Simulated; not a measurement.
GdSe₂:
```xyz
6
Lattice="4.0925 0.0000 0.0000 0.0000 4.0925 0.0000 0.0000 0.0000 8.3848" Properties=species:S:1:pos:R:3 pbc="T T T"
Gd     0.0000     2.0463     6.0887
Gd     2.0463     0.0000     2.2961
Se     0.0000     0.0000     0.0000
Se     2.0463     2.0463     0.0000
Se     0.0000     2.0463     3.0907
Se     2.0463     0.0000     5.2941
```
The run started spin-polarised and ended ferromagnetic.

Relaxed with r²SCAN.

Tabulate the valence density and the electron localisation function along the shortest Gd–Se contact (3.00 Å), the unnamed program at the r²SCAN level (PAW).



```tsv
distance from Gd (Å)	density (e/Å³)	ELF
0.30	10.98	0.58
0.45	7.98	0.80
0.60	4.86	0.85
0.75	2.53	0.81
0.90	1.22	0.69
1.05	0.59	0.44
1.20	0.33	0.20
1.35	0.24	0.16
1.50	0.24	0.35
1.65	0.30	0.68
1.80	0.40	0.83
1.95	0.57	0.85
2.10	0.80	0.85
2.25	1.35	0.83
2.40	3.12	0.73
2.55	8.30	0.52
2.70	20.18	0.27
```

The density is the valence pseudo-density with augmentation charge, so density and ELF within about 1 Å of a nucleus are not all-electron values.

Space group P4/nmm. The workflow started from a Materials Project entry (that database holds measured and hypothetical structures alike); the Crystallography Open Database copy checked does not list it. Its standing as an ambient phase is unchecked. The r²SCAN relaxation kept the symmetry of its start; whether a distortion lowers the energy is not shown. Spin order of the final state: ferromagnetic, chosen from 2 collinear starts compared on coarse meshes (ties went to the first, and starts can fall back to one state), not a proven ground state. The 4f shell is in the valence, and the state reached may lie above the lowest one. Other orbital occupations within this spin state were not tried. No Hubbard U is applied. Spin–orbit coupling is left out wherever it is not named.

Potentials: the later of the program's two PAW sets.
